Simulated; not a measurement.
## CrB-type RaTe

Level of theory: DFT, PBEsol, scalar-relativistic, no spin polarisation; plane waves to 600 eV with PAW datasets, 6×6×4 k-mesh, Gaussian smearing of 0.05 eV. The datasets are the program's generated set soft_2.

```yaml
crystal:
  lattice:
    - [2.27783, -6.60901, 0.00000]
    - [2.27783, 6.60901, 0.00000]
    - [0.00000, 0.00000, 5.54862]
  atoms:
    - { symbol: Ra, position: [0.88258, 0.11742, 0.25000] }
    - { symbol: Ra, position: [0.11742, 0.88258, 0.75000] }
    - { symbol: Te, position: [0.61715, 0.38285, 0.25000] }
    - { symbol: Te, position: [0.38285, 0.61715, 0.75000] }
```

This is a trial structure: the heavier alkaline earths' oxides and chalcogenides take the rock-salt structure.

The cell has space group Cmcm (read at 0.01 Å). In it the stress is -0.09, 0.00, 0.04, 0.00, 0.00, 0.00 GPa, so the shape isn't fully relaxed, and the largest force component 0.004 eV/Å. Each change below starts from this cell, without further relaxation. Stress is in GPa, positive in compression, in the order xx, yy, zz, yz, xz, xy; energies are counted from the cell above.

Question: One atom was moved along a Cartesian axis, and these forces appeared. Which atom, and about how far?
```tsv
atom	Fx (eV/Å)	Fy	Fz
Ra1	0.000	0.007	-0.342
Ra2	0.000	-0.003	0.079
Te3	0.000	-0.008	0.012
Te4	0.000	0.004	0.251
```

Answer: Atom 1 (Ra) is moved by 0.12 Å along z; the energy changes by 20.4 meV per cell.

Question: A single strain component, atoms carried along, gave the stress 1.13, 0.12, 0.65, 0.00, 0.00, 0.00. Which component, and about how large?

Answer: An engineering strain of -2 % in xx; the energy changes by 10.6 meV per cell.

 Spin–orbit coupling, which matters for such heavy elements, is left out.

Timing: of two of the runs behind this (PBEsol single point; inputs of 4 atoms), the shorter took 4.7 s of wall time and the longer 9.9 s, on 4 threads (processor not recorded). Launch command: `dft run input.yaml --threads 4 --pin off --max-ram 4096MiB --backend cpu --events-out ev --progress --plain --runs-dir out`. The program was a development build.
